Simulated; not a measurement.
With PBE in a plane-wave PAW code, TaSe2 in the hexagonal phase (P6_3/mmc; Ta on 2c, Se on 4f) relaxes to a = 3.471 Å, c = 14.372 Å. Ta has 6 nearest neighbours from 2.61 Å (trigonal prismatic); Se has 3 nearest neighbours from 2.61 Å (trigonal pyramidal). Its formation energy from the elements is -79 kJ/mol of atoms, with no fitted shifts.

Electronic character: metallic (no gap). The magnetic state found is non-magnetic (starting moments vanished).

The first step of the workflow began from a Materials Project structure, measured or hypothetical; the Crystallography Open Database files this formula in space group No. 194, but the cells were not matched. Its standing as an ambient phase is unchecked. The cell was relaxed with PBE under the symmetry of its start; its stability against distortions is not shown here. The workflow began spin-polarised and lost its moments. A crystal of weakly bound layers computed without a dispersion correction: the cell and the soft elastic constants depend strongly on that. The references are the lowest solids computed at this level, not always the standard phases. Scalar-relativistic: spin–orbit coupling is off unless named, which matters more the heavier the elements.

Potentials: the later of the program's two PAW sets.
